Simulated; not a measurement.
GaPt:
```yaml
crystal:
  lattice:
    - [4.90249, 0.00000, 0.00000]
    - [0.00000, 4.90249, 0.00000]
    - [0.00000, 0.00000, 4.90249]
  atoms:
    - { symbol: Ga, position: [0.09320, 0.09320, 0.09320] }
    - { symbol: Ga, position: [0.40680, 0.90680, 0.59320] }
    - { symbol: Ga, position: [0.59320, 0.40680, 0.90680] }
    - { symbol: Ga, position: [0.90680, 0.59320, 0.40680] }
    - { symbol: Pt, position: [0.39805, 0.39805, 0.39805] }
    - { symbol: Pt, position: [0.10195, 0.60195, 0.89805] }
    - { symbol: Pt, position: [0.89805, 0.10195, 0.60195] }
    - { symbol: Pt, position: [0.60195, 0.89805, 0.10195] }
```

Relaxed with PBEsol. Special points in fractions of this cell's reciprocal vectors: Γ (0.000, 0.000, 0.000); X (0.000, 0.500, 0.000); M (0.500, 0.500, 0.000); R (0.500, 0.500, 0.500); X1 (0.500, 0.000, 0.000).

Q: List the band energies nearest the Fermi level at these points for DFT-PBEsol with PAW potentials.

A: In eV from the Fermi level; about four levels below and three above (degenerate sets whole), none deeper than 8.9 eV; points with the same levels are listed once.

```json
[
 {"k": "Γ", "below": "-1.47 -1.47 -1.47 -0.19 -0.19 -0.19", "above": "3.27 3.27 3.27"},
 {"k": "X", "below": "-1.46 -1.46 -0.66 -0.66", "above": "1.32 1.32 2.00 2.00"},
 {"k": "M", "below": "-2.34 -2.34 -2.05 -2.05", "above": "0.36 0.36 0.84 0.84"},
 {"k": "R", "below": "-0.83 -0.83 -0.83 -0.83", "above": "5.60 5.60 5.60 5.60"}
]
```

Space group P2_13. The first step of the workflow began from a Materials Project structure, measured or hypothetical; the Crystallography Open Database copy checked does not list it. Ga and Pt are ordered on their own sites, as in the FeSi (B20) type. Whether it is the stable phase at ambient conditions was not checked. The cell was relaxed with PBEsol under the symmetry of its start; its stability against distortions is not shown here. No spin polarisation was allowed. Scalar-relativistic: spin–orbit coupling is off unless named, which matters more the heavier the elements.

Potentials: the earlier of the program's two PAW sets. The files were generated under PBE; for other functionals the program regenerates the frozen cores, and for LDA and PBEsol the local potential too.
